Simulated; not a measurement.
TaAgO₃:
```xyz
10
Lattice="2.7064 1.5626 4.5726 -2.7064 1.5626 4.5726 0.0000 -3.1251 4.5726" Properties=species:S:1:pos:R:3 pbc="T T T"
Ta     0.0000     0.0000     0.0055
Ta     0.0000     0.0000     6.8644
O      0.4036     1.5625     8.0083
O     -1.5550    -0.4317     8.0083
O      1.1514    -1.1308     8.0083
O      1.5551     0.4318     5.7220
O     -0.4036    -1.5626     5.7220
O     -1.1515     1.1309     5.7220
Ag     0.0000     0.0000     3.4353
Ag     0.0000     0.0000    10.2942
```

Relaxed with LDA. Special points in fractions of this cell's reciprocal vectors: Γ (0.000, 0.000, 0.000); T (0.500, 0.500, 0.500); H2 (0.755, 0.245, 0.500); H0 (0.500, -0.245, 0.245); L (0.500, 0.000, 0.000); S0 (0.372, -0.372, 0.000); S2 (0.628, 0.000, 0.372); F (0.500, 0.000, 0.500).

Q: List the band energies nearest the valence-band maximum at these points for LDA in a plane-wave PAW code.

A: In eV from the valence-band maximum; about four levels below and three above (degenerate sets whole), none deeper than 8.9 eV; points with the same levels are listed once.

| k | below | above |
|---|---|---|
| Γ | -0.72 -0.72 -0.18 -0.18 | 1.87 1.94 1.94 |
| T | -0.40 -0.40 -0.40 -0.40 | 3.31 3.31 4.04 4.04 4.04 4.04 |
| H2 | -0.50 -0.50 -0.25 -0.25 | 2.94 2.94 3.95 3.95 |
| L | -0.46 -0.46 -0.10 -0.10 | 3.30 3.30 3.76 3.76 |
| S0 | -0.58 -0.38 -0.26 -0.17 | 2.39 3.47 3.79 |
| F | -0.39 -0.28 -0.15 -0.12 | 1.65 3.49 3.93 |

Space group R-3c. The workflow started from an entry of the Crystallography Open Database (COD); the relaxed space group is not among those it files for this formula. COD files the formula under space group No. 161 (polar R3c), which the run also used; the relaxed atoms lie within a small tolerance of the centrosymmetric R-3c positions, so almost no polar distortion is left in this LDA cell. Whether it is the stable phase at ambient conditions was not checked. The LDA relaxation kept the symmetry of its start; phonons on a q-mesh show no instability. The run is not spin-polarised. Point labels and valley counts follow the cell and symmetry of the run, lower than the named group. Scalar-relativistic: spin–orbit coupling is off unless named, which matters more the heavier the elements.

Potentials: the later of the program's two PAW sets.
